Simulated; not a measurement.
# Two structure types, many compounds: 4H type, P6₃mc against PtS type, P4₂/mmc

A short materials screen. The same compounds were relaxed in two structure types, A (4H type, P6₃mc) and B (PtS type, P4₂/mmc). The sign of the energy difference maps which chemistry favours which net.

CdSe serves as the reference. Energies compare within a row alone.

Computed with a plane-wave PAW program. energies: PBE, total energy at 0 K with the change to a 700 eV cutoff added (comparable within one formula alone); volumes: PBE, relaxed cell; gaps, gap of B: PBE; electronegativity spread: pymatgen's element table; height above the lowest phase: PBE, against the lowest phase of the formula computed here.

Model: ΔE = E(B) − E(A); volume change = V(B)/V(A) − 1; shift = ΔE − ΔE_ref.

```csv
crystal,E of A (eV/atom),E of B (eV/atom),V of A (Å³/atom),V of B (Å³/atom),gap of A (eV),gap of B (eV),electronegativity spread (Pauling),lower of the two above the lowest phase (meV/atom),E(B) − E(A) (meV/atom),volume change (%),ΔE against the reference (meV/atom)
CdS,−4578.916,−4578.601,26.03,26.74,1.08,0.00,0.89,1,315.0,2.7,7
GaN,−2083.961,−2083.160,11.76,12.38,1.62,0.00,1.23,2,801.0,5.3,493
"CdSe, reference",−6862.399,−6862.091,29.74,30.82,0.52,0.00,0.86,1,308.0,3.6,0
ZnO,−1943.425,−1943.109,12.32,12.39,0.69,0.00,1.79,4,316.0,0.6,8
AlN,−462.118,−461.194,10.66,11.17,4.00,0.00,1.43,11,924.0,4.8,616
```

Started from generated or typed cells, with no claim that the phase is known: CdS; GaN; CdSe; ZnO; AlN. No gap (0.00) means none at this level, which can close a small real gap. Spin–orbit coupling is left out unless named; in separate runs it moves the gap by CdSe −0.12 eV (r²SCAN); it moves the gap of CdS, GaN by under 0.05 eV.

The steps for GaN:

ΔE = 1000 × (−2083.160 − (−2083.961)) = 801.0 meV/atom; volume change: 100 × (12.38/11.76 − 1) = 5.3 %; ΔE against the reference: (801.0) − (308.0) = 493 meV/atom.

In order of ΔE, most in favour of B first: CdSe (308.0 ± 6.9) ≈ CdS (315.0 ± 6.9) ≈ ZnO (316.0 ± 6.9), GaN (801.0 ± 6.9), AlN (924.0 ± 6.9). The ± follows from allowances picked for this note (energies 0.004 eV/atom, energies 0.004 eV/atom, 4 meV/atom on the figure itself), carried to first order and added in quadrature; ≈ joins neighbours closer than their two ± added in quadrature.

A is lower for CdS, GaN, CdSe, ZnO, AlN; B is lower for no row. The rank correlation of ΔE with the electronegativity spread is 0.70, but over five rows this shows no trend with ionicity: ZnO has the widest spread and a ΔE level with that of CdS. The two nitrides, GaN and AlN, stand apart with the largest ΔE.

Phases never computed could lie lower. Vibrational terms are left out. Caveats that name a compound hold for one or both of its types. Rows are a sample of the formulas computed in both types, kept where one of the types is near the lowest computed phase for half the rows or more. Limits of the draw: compounds alone, the lowest cell of each type. As a rule kept out of such tables: 4f compounds, open-shell compounds run without a Hubbard term, cells found unstable in the tests at hand, cells close to a higher symmetry, and runs set to a pressure or over 12 % in volume from the crystal's fullest run.
